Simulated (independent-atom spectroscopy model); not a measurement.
Nb₄GaSe₈: ion backscattering

Material: Nb₄GaSe₈, density 6.3 g/cm³ (from a cell in the Crystallography Open Database). Calculated for a thin film: kinematic factor at the mean atomic weight, Rutherford cross section in the laboratory frame with L'Ecuyer screening, area = atoms × cross section. Energy loss, isotope splitting and nuclear resonances are left out, resolution is ideal, and atoms about as light as the ion give no peak.

Conditions: 2.3 MeV ⁴He ions, scattering angle 165°.

```
energy (keV)  assignment  relative intensity  kinematic factor  cross section (b/sr)
        1835          Ga                10.4            0.7977                 0.964
        1884          Se               100.0            0.8192                  1.16
        1941          Nb                72.7            0.8441                  1.69
```

**Question.** How do the shares of the listed intensity compare with the atomic fractions?

**Answer.** Se: 54.6 % of the intensity, 61.5 % of the atoms; Nb: 39.7 % of the intensity, 30.8 % of the atoms; Ga: 5.7 % of the intensity, 7.7 % of the atoms. The Rutherford cross section grows roughly as Z².
